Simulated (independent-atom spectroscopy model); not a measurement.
**X-ray reflectivity of MoS₂ / GaAs**

Calculated: specular X-ray reflectivity by Parratt recursion with Névot-Croce roughness and Henke factors; no beam divergence or background; θ is the grazing angle of incidence, not 2θ. Photon energy 17479.3 eV; layers from the top.

| layer | density (g/cm³) | thickness (nm) | roughness of its top (nm) |
| --- | --- | --- | --- |
| MoS₂ | 4.33 | 14 | 0.56 |
| GaAs | 5.32 | substrate | 0.31 |

(θ (°), log₁₀ R): (0.080, -0.01), (0.110, -0.02), (0.140, -0.16), (0.170, -1.38), (0.200, -1.50), (0.230, -2.02), (0.260, -2.60), (0.290, -2.56), (0.320, -2.58), (0.350, -2.88), (0.380, -3.37), (0.410, -3.48), (0.440, -3.35), (0.470, -3.45), (0.500, -3.81), (0.530, -4.24), (0.560, -4.11), (0.590, -4.00), (0.620, -4.17), (0.650, -4.62), (0.680, -4.96), (0.710, -4.67), (0.740, -4.60), (0.770, -4.84), (0.800, -5.43), (0.830, -5.57), (0.860, -5.20), (0.890, -5.18), (0.920, -5.51), (0.950, -6.33), (0.980, -6.10), (1.010, -5.71), (1.040, -5.75), (1.070, -6.20), (1.100, -7.59), (1.130, -6.55), (1.160, -6.21), (1.190, -6.32), (1.220, -6.90), (1.250, -8.69), (1.280, -6.95), (1.310, -6.71), (1.340, -6.89), (1.370, -7.53), (1.400, -8.04), (1.430, -7.32), (1.460, -7.20), (1.490, -7.42), (1.520, -7.98), (1.550, -8.05), (1.580, -7.70), (1.610, -7.67), (1.640, -7.90), (1.670, -8.27), (1.700, -8.25), (1.730, -8.09), (1.760, -8.12), (1.790, -8.33), (1.820, -8.55), (1.850, -8.53)

The reflectivity stays below one half from 0.17° on. Away from its ends the grid shows 11 minima deeper than 0.02 in log₁₀ R, and log₁₀ R is -8.5 at 1.85°.
